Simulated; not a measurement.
YOF:
```xyz
6
Lattice="3.8108 0.0000 0.0000 0.0000 3.8108 0.0000 0.0000 0.0000 5.4217" Properties=species:S:1:pos:R:3 pbc="T T T"
Y      1.9054     0.0000     3.8567
Y      0.0000     1.9054     1.5650
O      0.0000     0.0000     2.7108
O      1.9054     1.9054     2.7108
F      1.9054     1.9054     0.0000
F      0.0000     0.0000     0.0000
```

Cartesian axes are those of the cell as given.

Task: Give the high-frequency dielectric tensor and the Born effective charge tensors of the independent atoms from DFPT, plane-wave PAW PBEsol.

Result: 
ε∞:
```
3.61  0.00  0.00
0.00  3.61  0.00
0.00  0.00  3.13
```
Z* of atom 1 (Y), rows: field, columns: displacement, in e:
```
3.91  0.00  0.00
0.00  3.91  0.00
0.00  0.00  3.28
```
Z* of atom 3 (O), rows: field, columns: displacement, in e:
```
-2.65   0.00   0.00
 0.00  -2.65   0.00
 0.00   0.00  -1.63
```
Z* of atom 5 (F), rows: field, columns: displacement, in e:
```
-1.26   0.00   0.00
 0.00  -1.26   0.00
 0.00   0.00  -1.64
```

Static charges for comparison (Bader): Y1 +2.20, O3 -1.37, F5 -0.84 e. Born charges measure polarisation by displacement and can exceed these by far.

Space group P4/nmm. The workflow started from a Materials Project entry (that database holds measured and hypothetical structures alike); the Crystallography Open Database copy checked does not list it. COD files the formula under space group No. 166. Its standing as an ambient phase is unchecked. The cell was relaxed with PBEsol under the symmetry of its start; its stability against distortions is not shown here. No spin polarisation was allowed. Scalar-relativistic: spin–orbit coupling is off unless named, which matters more the heavier the elements.

Potentials: the later of the program's two PAW sets.
